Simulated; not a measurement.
Data:

CsI:
```cif
data_CsI
_chemical_formula_sum 'Cs1 I1'
_space_group_name_H-M_alt 'Pm-3m'
_space_group_IT_number 221
_space_group_name_Hall '-P 4 2 3'
_cell_length_a 4.61082
_cell_length_b 4.61082
_cell_length_c 4.61082
_cell_angle_alpha 90.000
_cell_angle_beta 90.000
_cell_angle_gamma 90.000
loop_
_atom_site_label
_atom_site_type_symbol
_atom_site_symmetry_multiplicity
_atom_site_Wyckoff_symbol
_atom_site_fract_x
_atom_site_fract_y
_atom_site_fract_z
_atom_site_occupancy
Cs1 Cs 1 a 0.00000 0.00000 0.00000 1
I1 I 1 b 0.50000 0.50000 0.50000 1
```

This is the r²SCAN-relaxed structure.

Problem. All from DFT-r²SCAN with PAW potentials, unless another level is named. Estimate the Bader charges.

Solution. Cs +0.82, I -0.82 e.

Symmetry was held in the r²SCAN relaxation. Scalar-relativistic: spin–orbit coupling is off unless named, which matters more the heavier the elements.

Potentials: the later of the program's two PAW sets.
